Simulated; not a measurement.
# RaF2: computed DOS

```cif
data_structure
_symmetry_space_group_name_H-M 'Fm-3m'
_symmetry_Int_Tables_number 225
_cell_length_a 6.3680
_cell_length_b 6.3680
_cell_length_c 6.3680
_cell_angle_alpha 90.000
_cell_angle_beta 90.000
_cell_angle_gamma 90.000
_cell_volume 258.23
loop_
_atom_site_label
_atom_site_type_symbol
_atom_site_symmetry_multiplicity
_atom_site_Wyckoff_symbol
_atom_site_fract_x
_atom_site_fract_y
_atom_site_fract_z
_atom_site_occupancy
Ra1 Ra 4 a 0.00000 0.00000 0.00000 1
F1 F 8 c 0.25000 0.75000 0.75000 1
```

The runs use the primitive cell with vectors (0.000, 3.184, 3.184), (3.184, 0.000, 3.184), (3.184, 3.184, 0.000) Å, to which the k mesh refers.

The cell is COD entry 1010655, as deposited and not checked against the literature; nothing was relaxed. It is an old determination, and later ones may differ.

No spin–orbit coupling, which matters for the heavy atoms here.

Computed with an electronic-structure code, DFT, PBE, all-electron LAPW, scalar-relativistic.

Settings: a Γ-centred 8×8×8 k mesh, Fermi–Dirac smearing of 0.03 eV, basis error target 0.5 meV/atom, no spin polarisation.

States per eV and cell, averaged over 0.6 eV, from -6.9 to 6.7 eV, with energies (bin centres) from the valence-band top; empty bins are left out. The partial columns, the largest 4 alone, are projections on Löwdin-orthogonalised atomic shells (those that the program's projection atoms carry: the occupied ones and, for some elements, an empty d or f shell; other empty shells have no column), summed over atoms of an element. Weights on diffuse s and p shells depend on that basis and aren't pure angular character.

```json
{"E (eV)": "-6.7", "total": "9.09", "F 2p": "0.68", "Ra 6p": "8.32", "Ra 7s": "0.01", "F 2s": "0.06"}
{"E (eV)": "-6.1", "total": "0.91", "F 2p": "0.02", "Ra 6p": "0.87", "Ra 7s": "0.00", "F 2s": "0.02"}
{"E (eV)": "-1.3", "total": "4.33", "F 2p": "4.05", "Ra 6p": "0.03", "Ra 7s": "0.14", "F 2s": "0.00"}
{"E (eV)": "-0.7", "total": "7.49", "F 2p": "7.10", "Ra 6p": "0.17", "Ra 7s": "0.07", "F 2s": "0.01"}
{"E (eV)": "-0.1", "total": "8.18", "F 2p": "7.58", "Ra 6p": "0.50", "Ra 7s": "0.00", "F 2s": "0.00"}
{"E (eV)": "6.5", "total": "0.08", "F 2p": "0.00", "Ra 6p": "0.00", "Ra 7s": "0.06", "F 2s": "0.01"}
```

Question: Which of the resolved shells contributes most in the top eV of the valence band?

Answer: F 2p, with 94 % of all states there; Ra 6p follows with 4 %.

Run time: the run behind this (3 atoms in its input) took 30 s (wall time) on one thread (processor not recorded). The program was a development build.
